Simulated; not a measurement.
Na$_{2}$Se (anti-fluorite)

```
CELL_PARAMETERS angstrom
      0.00000     3.32212     3.32212
      3.32212     0.00000     3.32212
      3.32212     3.32212     0.00000
ATOMIC_POSITIONS crystal
  Na 0.25000 0.25000 0.25000
  Na 0.75000 0.75000 0.75000
  Se 0.00000 0.00000 0.00000
```

The slice is a {100} plane (indices of the conventional cell) through the point (0.250, 0.250, 0.250) (fractional), spanned by u = [100] and v = [0 1 -1] in vectors of this cell: u (4.70 Å) and v (4.70 Å, at 90° to u). It covers one period; positions are fractions (u, v).

All values below come from LDA (plane waves to 420 eV, PAW, scalar-relativistic). k mesh 9×9×9. Inside the PAW spheres the values are not all-electron values, and peaks at nuclei hang on which shells count as valence. Na2Se was relaxed with its symmetry unable to fall.

Problem. Sketch the valence electron density on this plane as a map.

Solution. 
```
|@@@@%%**--..      ..............      ..--**%%@@|
|%%%%##==::..        ..........        ..::==##%%|
|****==--..            ......            ..--==**|
|----::..                                  ..::--|
|......                                      ....|
|                                                |
|                    ..........                  |
|                  ..::------::..                |
|....            ..--==******==--..            ..|
|......        ..::==##%%%%%%##==::..        ....|
|........      ..--**%%@@@@@@%%**--..      ......|
|........      ..--**%%@@@@@@%%**--..      ......|
|........      ..--**%%@@@@@@%%**--..      ......|
|......        ..::==##%%%%%%##==::..        ....|
|....            ..--==******==--..            ..|
|                  ..::------::..                |
|                    ..........                  |
|                                                |
|......                                      ....|
|----::..                                  ..::--|
|****==--..            ......            ..--==**|
|%%%%##==::..        ..........        ..::==##%%|
|@@@@%%**--..      ..............      ..--**%%@@|
|@@@@%%**--..      ..............      ..--**%%@@|
```
Scale: ten equal steps from -1.46 (start of ' ') to 1.32 (end of '@'), in the order ' .:-=+*#%@'. Values: log₁₀ of the valence density in e/Å³. The map has 24 points along u (two characters each, u = 0 at the left) and 24 along v (v = 0 in the bottom row). The scale is logarithmic, as a density can span decades between atoms and voids.
